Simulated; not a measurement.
Rocksalt VN with an antiferromagnetic order set on V, relaxed to a slightly tetragonal cell: I4/mmm (No. 139), tI4; a = b = 2.9079 Å, c = 4.1345 Å, α = β = γ = 90.00°; N 2a (0.000, 0.000, 0.000); V 2b (0.000, 0.000, 0.500). Calculation: PBE (plane waves to 420 eV, PAW, scalar-relativistic). Element references, the lowest calculated here: N (Pa-3), V (Im-3m); gases are represented by their molecular solids.

Total energies (eV/atom, σ → 0; comparable only within this code, potentials and settings):

```
phase        E (eV/atom)
-----------  -----------
VN (I4/mmm)    -1649.179
N (Pa-3)        -384.030
V (Im-3m)      -2912.412
```

Q: What is the formation energy of this antiferromagnetic, slightly tetragonal rocksalt VN from the elements?

A: E_f = -1649.179 − [1 × (-2912.412) + 1 × (-384.030)] / 2 = -0.96 eV/atom (-1.9 eV per formula unit).

A lower structure of this composition may exist. The undistorted rocksalt form has space group No. 225.

Static energies, no anion corrections, no zero-point energy. Values are rounded to 0.01 eV/atom. Not shown to be the ambient phase of their composition (a lower form may be missing, and a cell relaxed within its start's symmetry can be a saddle point): VN (I4/mmm). Spin state reached: antiferromagnetic (net 0.00 μB/atom); this order was set at the start and is not shown to be the lowest.
